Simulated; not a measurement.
Data:

Co$_{3}$O$_{4}$:
```xyz
14
Lattice="0.0000 4.0209 4.0209 4.0209 0.0000 4.0209 4.0209 4.0209 0.0000" Properties=species:S:1:pos:R:3 pbc="T T T"
Co     7.0365     5.0261     5.0261
Co     7.0365     7.0365     7.0365
Co     5.0261     5.0261     7.0365
Co     5.0261     7.0365     5.0261
Co     2.0104     2.0104     2.0104
Co     4.0209     4.0209     4.0209
O      2.9087     2.9087     5.1330
O      3.1226     0.8983     3.1226
O      5.1330     2.9087     2.9087
O      0.8983     0.8983     0.8983
O      2.9087     5.1330     2.9087
O      3.1226     3.1226     0.8983
O      5.1330     5.1330     5.1330
O      0.8983     3.1226     3.1226
```
The run is spin-polarised; directions of the spins, atom by atom: 0 0 0 0 ↓ ↑ 0 0 0 0 0 0 0 0.

This is the r²SCAN-relaxed structure.

### Question
All from plane-wave PAW r²SCAN, unless another level is named. Estimate the hole effective mass.

### Answer
0.69, 6.7, 6.7 mₑ (principal values).

### Question
And the band gap?

### Answer
1.09 eV (direct).

### Question
Predict the electron effective mass.

### Answer
0.39, 1.3, 1.3 mₑ (principal values).

### Question
What about the valence-band maximum?

### Answer
at X.

Space group Fd-3m. The first step of the workflow began from a Materials Project structure, measured or hypothetical; the Crystallography Open Database files this formula in space group No. 227, but the cells were not matched. Whether it is the stable phase at ambient conditions was not checked. The r²SCAN relaxation kept the symmetry of its start, as lowered by the spin order; whether a distortion lowers the energy is not shown. Spin order of the final state: antiferromagnetic, chosen from 2 collinear starts compared on coarse meshes (ties went to the first, and starts can fall back to one state), not a proven ground state. Other orbital occupations within this spin state were not tried. No Hubbard U is applied.

Potentials: the later of the program's two PAW sets.
